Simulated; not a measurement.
**SrCaLaBiO6: do the settings matter for the field gradients?**

Cell: a computed structure from the Materials Project (it need not be an observed phase).

Space group Pc (No. 7); a = 5.9068, b = 6.1288, c = 10.3574 Å, β = 124.69°.

```csv
site,Wyckoff,site symmetry,x,y,z
Sr,2a,1,0.7636,0.7996,0.7517
Ca,2a,1,0.4988,0.7562,0.0003
La,2a,1,0.2326,0.3105,0.7513
Bi,2a,1,0.9986,0.2477,0.0001
O9,2a,1,0.8935,0.9506,0.0630
O10,2a,1,0.1298,0.4677,0.4367
O13,2a,1,0.7676,0.4463,0.0555
O14,2a,1,0.2378,0.9294,0.4388
O17,2a,1,0.3410,0.6961,0.7391
O18,2a,1,0.6367,0.2067,0.7635
```

One atom of each set is listed.

Reference run. The numbers come from a DFT calculation (PBE, plane waves and PAW, scalar-relativistic, 420 eV cutoff, Γ-centred 5×4×3 k-points, Fermi–Dirac smearing 0.02 eV).

(1) The input is changed as follows: `basis.ecutwfc`: not typed → 600 eV; `kpoints.mp_grid.shift`: not typed → [0.5, 0.5, 0.5]; `kpoints.mp_grid.grid`: [5, 4, 3] → [2, 2, 2]. What happens to V_zz (10²¹ V/m²) and η?

Answers

(1) 

```csv
site,V_zz reference,η reference,V_zz changed,η changed
Sr,-5.83,0.22,-5.82,0.22
Ca,-0.58,0.99,0.58,0.98
La,-13.71,0.52,-13.66,0.52
Bi,5.23,0.74,5.18,0.72
O9,9.36,0.20,9.45,0.20
O10,8.60,0.39,8.65,0.39
O13,8.97,0.34,9.02,0.33
O14,8.84,0.15,8.87,0.15
O17,8.96,0.12,8.94,0.12
O18,8.81,0.09,8.79,0.09
```

The largest change of V_zz along a kept axis is on O9, from 9.36 to 9.45. In per cent, |V_zz| changes by 0 on Sr, 0 on La, -1 on Bi, 0 to +1 on O (all sites that start above 0.5, bar those whose gradient vanishes or changes sign or whose main axis turns by over 40°). On Ca the largest principal value lies along another axis in the second run, so the two V_zz can't be compared directly. SCF iterations: 7 and 7. In the changed run the k-mesh is coarser than the standard one, so its values aren't converged ones.

On the reference run: The largest force is 0.3 eV/Å, so the atoms aren't at the calculated equilibrium and relaxing them would move these values. Spin–orbit coupling is left out, which by the program's warning shifts gradients at and beside heavy atoms such as Bi by some per cent, and by up to a factor of two.

Time and hardware: of two timed runs behind this (inputs of 20 atoms), the shorter took 30 s of wall time and the longer 1.7 min, on 2 threads of Intel Xeon at 2.5 GHz (Skylake/Cascade Lake). Launch command: `dft run input.yaml --threads 2 --pin off --max-ram 5120MiB --backend cpu --events-out ev --progress --plain --runs-dir out`. The hosts were shared, and the program was a development build.
